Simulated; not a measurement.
Pressure against volume in Zn4O

The structure comes from a generated guess, relaxed at this level; another structure or a mixture of phases may lie lower.

All numbers below come from an electronic-structure code, DFT PBE, scalar-relativistic, plane waves, PAW. Cutoff 420 eV, Γ-centred 12×12×4 mesh (5-atom cell), Gaussian smearing of 0.10 eV, no spin polarisation.

```
CELL_PARAMETERS angstrom
3.03970 0.00000 0.00000
-1.51985 2.63246 0.00000
0.00000 0.00000 9.03705
ATOMIC_POSITIONS crystal
Zn 0.66667 0.33333 0.01879
Zn 0.00000 0.00000 0.69996
Zn 0.33333 0.66667 0.46340
Zn 0.00000 0.00000 0.23631
O 0.66667 0.33333 0.80607
```

The cell was set to several volumes, with shape and atoms relaxed at each where symmetry leaves them free. Pressure is positive in compression, and energies count from the lowest row. No row has a gap on its mesh.

| row | V (Å³/atom) | P (GPa) | ΔE (meV/atom) |
| --- | --- | --- | --- |
| 1 | 12.727 | 11.52 | 54.7 |
| 2 | 13.161 | ? | ? |
| 3 | 13.595 | 4.72 | 12.0 |
| 4 | 14.029 | 2.15 | 2.8 |
| 5 | 14.463 | 0.00 | 0.0 |
| 6 | 14.897 | -1.80 | 2.5 |
| 7 | 15.330 | -3.30 | 9.5 |
| 8 | 15.909 | -4.89 | 24.4 |

Task: Find B = −V·ΔP/ΔV from rows 4 and 6 and from rows 1 and 3, and from the two its slope B′ and its value B0 at zero pressure.

Result: Rows 4 and 6 give −(14.029 + 14.897)/2 × (-1.80 − (2.15))/(14.897 − 14.029) = 65.8 GPa at a mean pressure of 0.17 GPa. Rows 1 and 3 give −(12.727 + 13.595)/2 × (4.72 − (11.52))/(13.595 − 12.727) = 103.1 GPa at a mean pressure of 8.12 GPa. So B′ = (103.1 − 65.8)/(8.12 − (0.17)) = 4.69 and B0 = 65.8 − 4.69 × (0.17) = 65.0 GPa. A third-order Birch–Murnaghan fit to all the energies gives B0 = 65.3 GPa and B′ = 5.0.

Task: Estimate the pressure and energy of row 2.

Result: From row 5, V0 = 14.463 × (1 + (0.00)/65.0) = 14.463 Å³/atom. Murnaghan's form P = (B0/B′)·[(V0/V)^B′ − 1] gives (65.0/4.69) × [(14.463/13.161)^4.69 − 1] = 7.71 GPa; the computed pressure is 7.81 GPa, so the estimate is off by -0.10 GPa. The work of compression from row 3, with the mean of the two pressures, gives ΔE = 12.0 + (7.71 + 4.72)/2 × (13.595 − 13.161)/160.2 × 1000 = 28.8 meV/atom (1 eV/Å³ = 160.2 GPa); the computed value is 28.7 meV/atom.

All volumes keep the k mesh of the relaxed cell. A later test with randomly moved atoms came back to the same energy, though modes that don't fit the test's cell weren't probed.

Cost: 9 of the runs behind this (inputs of 5 atoms; 1 unconverged or failed) lasted 38 to 72 s of wall time each (median 47 s), on one thread of Intel Xeon 6975P-C (Granite Rapids). Of these: PBE fixed-volume relaxation (7 runs), 44 to 72 s each; PBE cell relaxation, 72 s. Launch command: `dft run input.yaml --threads 1 --pin off --max-ram 2560MiB --backend cpu --events-out ev --progress --plain --runs-dir out`. This isn't a like-for-like benchmark. The hosts were shared with other jobs. The program was a development build.
